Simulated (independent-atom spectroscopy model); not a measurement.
**NaHF₂: core-loss edges**

Material: NaHF₂, density 2.145 g/cm³ (from a cell in the Crystallography Open Database). Calculated core-loss signals from Born partial cross sections, each subshell integrated from its own tabulated edge; fine structure, white lines and giant resonances are missing. Listed are K, p, d and f edges from 35 to 3200 eV; where a pair is split by more than 0.35 of the window only the lower edge is given, and overlap of windows is ignored.

Input settings:

```yaml
task: "eels"
elements: ["Na", "H", "F"]
counts: [1, 1, 2]
density: 2.145   # g/cm^3
beam_energy: 100   # keV
collection_angle: 10   # mrad
window: 200   # eV
```

Conditions: 100 keV beam, collection semi-angle 10 mrad, window 200 eV.

```
edge (eV)  assignment  relative intensity  cross section (b)
      685         F K               100.0               1180
     1071        Na K                15.4                362
```

Task: How do the shares of the listed intensity compare with the atomic fractions?

Result: F: 86.7 % of the intensity, 50.0 % of the atoms; Na: 13.3 % of the intensity, 25.0 % of the atoms. Partial cross sections fall steeply with edge energy. No peak is listed for H (not excited, outside the range or under the cut).
